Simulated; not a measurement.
A: HgS (zinc blende), a = 5.9284 Å, b = 5.9284 Å, c = 5.9284 Å, α = 90.00°, β = 90.00°, γ = 90.00°
B: InSb (zinc blende), a = b = c = 6.556 Å, α = β = γ = 90.00°
C: BeS (zinc blende), a = b = c = 4.8685 Å, α = β = γ = 90.00°

Scan: energy against volume (even scaling of the relaxed cell, symmetry kept). One method and one kind of scan serve all of them; meshes and ranges differ. All were relaxed with their symmetry unable to fall. At this level the bands of HgS touch or barely overlap. At this level the bands of InSb touch or barely overlap; measurements give the solid a gap. Spin-orbit coupling is left out.

Question: Rank these by bulk modulus (fitted) (highest first), as r2SCAN (plane waves to 500 eV, PAW, scalar-relativistic) gives it.

Answer: C (97.5 GPa), A (58.5 GPa), B (43.5 GPa)

(A scan under strain: stresses follow from slopes of the energy per volume, elastic moduli from its curvatures.)
